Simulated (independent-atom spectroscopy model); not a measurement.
## X-ray reflectivity of Co / SiO₂

Model calculation of the specular X-ray reflectivity by Parratt recursion with Névot-Croce roughness and Henke factors; no beam divergence or background; θ is the grazing angle of incidence, not 2θ. Photon energy 8047.8 eV; layers from the top.

```tsv
layer	density (g/cm³)	thickness (nm)	roughness of its top (nm)
Co	7.65	37.4	0.14
SiO₂	2.2	substrate	0.3
```

(θ (°), log₁₀ R): (0.080, -0.03), (0.110, -0.04), (0.140, -0.05), (0.170, -0.06), (0.200, -0.08), (0.230, -0.10), (0.260, -0.12), (0.290, -0.16), (0.320, -0.21), (0.350, -0.32), (0.380, -0.58), (0.410, -0.82), (0.440, -1.15), (0.470, -1.17), (0.500, -1.54), (0.530, -1.58), (0.560, -1.56), (0.590, -2.00), (0.620, -1.94), (0.650, -1.84), (0.680, -2.24), (0.710, -2.36), (0.740, -2.09), (0.770, -2.31), (0.800, -2.79), (0.830, -2.42), (0.860, -2.37), (0.890, -2.84), (0.920, -2.90), (0.950, -2.55), (0.980, -2.71), (1.010, -3.29), (1.040, -2.94), (1.070, -2.74), (1.100, -3.07), (1.130, -3.51), (1.160, -3.01), (1.190, -2.96), (1.220, -3.42), (1.250, -3.56)

The reflectivity stays below one half from 0.35° on. Away from its ends the grid shows 6 minima deeper than 0.02 in log₁₀ R, and log₁₀ R is -3.6 at 1.25°. Above the critical angle this step would barely resolve the fastest fringes.
